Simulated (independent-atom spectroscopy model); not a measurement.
## X-ray reflectivity of Pd / InP

Simulated: specular X-ray reflectivity by Parratt recursion with Névot-Croce roughness and Henke factors; no beam divergence or background; θ is the grazing angle of incidence, not 2θ. Photon energy 10000 eV; layers from the top.

```
layer  density (g/cm³)  thickness (nm)  roughness of its top (nm)
   Pd            11.77            3.52                       0.87
  InP             4.81       substrate                       0.91
```

(θ (°), log₁₀ R): (0.100, -0.02), (0.150, -0.03), (0.200, -0.05), (0.250, -0.20), (0.300, -0.45), (0.350, -0.66), (0.400, -0.86), (0.450, -1.06), (0.500, -1.27), (0.550, -1.49), (0.600, -1.72), (0.650, -1.96), (0.700, -2.22), (0.750, -2.49), (0.800, -2.79), (0.850, -3.11), (0.900, -3.46), (0.950, -3.85), (1.000, -4.27), (1.050, -4.65), (1.100, -4.84), (1.150, -4.86), (1.200, -4.85), (1.250, -4.88), (1.300, -4.94), (1.350, -5.04), (1.400, -5.17), (1.450, -5.33), (1.500, -5.52), (1.550, -5.72), (1.600, -5.95), (1.650, -6.20), (1.700, -6.48), (1.750, -6.78), (1.800, -7.10), (1.850, -7.44), (1.900, -7.81), (1.950, -8.18), (2.000, -8.53), (2.050, -8.81)

The reflectivity stays below one half from 0.3° on. Away from its ends the grid shows no minima deeper than 0.02 in log₁₀ R, and log₁₀ R is -8.8 at 2.05°.
